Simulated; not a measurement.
CoIrN$_{2}$:
```xyz
4
Lattice="1.3562 0.7830 6.0685 -1.3562 0.7830 6.0685 0.0000 -1.5660 6.0685" Properties=species:S:1:pos:R:3 pbc="T T T"
Co     0.0000     0.0000     9.1028
Ir     0.0000     0.0000     0.0000
N      0.0000     0.0000    16.2689
N      0.0000     0.0000     1.9366
```
Starting moments (μB, in the order of the atoms Co Ir N N): 0.5 0.0 0.1 0.1.

Relaxed with r²SCAN. Special points in fractions of this cell's reciprocal vectors: Γ (0.000, 0.000, 0.000); T (0.500, 0.500, 0.500); H2 (0.822, 0.178, 0.500); H0 (0.500, -0.178, 0.178); L (0.500, 0.000, 0.000); S0 (0.339, -0.339, 0.000); S2 (0.661, 0.000, 0.339); F (0.500, 0.000, 0.500).

Q: List the band energies nearest the Fermi level at these points for the unnamed program at the r²SCAN level (PAW).

A: In eV from the Fermi level; about four levels below and three above (degenerate sets whole), none deeper than 8.9 eV; … stands for higher levels left out; points with the same levels are listed once.

```csv
k,below,above
Γ ↑,-0.71 -0.71 -0.09 -0.09,4.04 4.04 …
T ↑,-2.19 -2.19 -2.01 -2.01 -1.09,1.90 1.90 3.09 3.09
H2 ↑,-1.53 -1.45 -0.70 -0.60,2.15 2.69 4.03
L ↑,-2.18 -1.59 -1.44 -0.92,0.66 1.65 2.57
S0 ↑,-1.50 -1.37 -0.92 -0.42,2.05 2.76 3.99
F ↑,-1.86 -1.60 -1.25 -0.53,1.65 1.99 3.56
Γ ↓,-1.50 -1.50 -1.48 -0.65 -0.65,0.19 0.19 4.40 4.40
T ↓,-1.92 -1.92 -1.45 -1.45 -0.43,2.05 2.05 3.51 3.51
H2 ↓,-2.07 -1.17 -0.69 -0.18,0.11 2.46 3.04
L ↓,-1.58 -1.37 -0.63 -0.07,0.76 1.65 2.83
S0 ↓,-2.07 -1.11 -0.71 -0.26,0.20 2.38 3.11
F ↓,-1.67 -1.62 -1.17 -0.63,0.23 1.65 2.35
```

Space group R-3m. The start of the workflow was typed in or built on a structure type; neither database checked (COD, Materials Project) lists it. Its standing as an ambient phase is unchecked. Symmetry was held in the r²SCAN relaxation; its stability against distortions is not shown here. Magnetic state: ferromagnetic, the only order run, not a proven ground state. Its formation energy is positive at this level, so the cell may be metastable or incomplete. Other orbital occupations within this spin state were not tried. No Hubbard U is applied. For itinerant 3d metals, meta-GGAs of the SCAN family and hybrids are commonly reported to give too large moments. Spin–orbit coupling is left out wherever it is not named.

Potentials: the earlier of the program's two PAW sets. The files were generated under PBE; for other functionals the program regenerates the frozen cores, and for LDA and PBEsol the local potential too.
